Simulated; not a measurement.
Task: Each is relaxed and computed with an electronic-structure code at the PBE level (PAW). Which is the only metal?
A. GeS2, R-3m (Ge on 3a, S on 6c)
B. GeS, wurtzite
C. SiGe, Pmma (Si on 2e, Si on 2f, Ge on 2e, Ge on 2f)
D. ZrGe2, P6/mmm (Zr on 1a, Ge on 2d)

Result: D, ZrGe2, P6/mmm (Zr on 1a, Ge on 2d). ZrGe2: metal; SiGe: gap 0.37 eV (indirect); GeS: gap 1.00 eV (indirect); GeS2: gap 0.67 eV (indirect). Constructed cells (a structure type filled with these elements, in neither database checked): ZrGe2, P6/mmm (Zr on 1a, Ge on 2d); GeS, wurtzite; GeS2, R-3m (Ge on 3a, S on 6c). Typed or built starts, not in the databases checked: SiGe, Pmma (Si on 2e, Si on 2f, Ge on 2e, Ge on 2f). Weakly bound layers, chains or molecules computed without a dispersion correction, so cells and soft constants are ill determined: GeS2, R-3m (Ge on 3a, S on 6c). All cells were relaxed under the symmetry of their starts (and spin orders); stability against distortions was not tested throughout. Rows with no word on spin ran without spin polarisation. Scalar-relativistic: spin–orbit coupling is off unless named, which matters more the heavier the elements.

Potentials: the later of the program's two PAW sets.
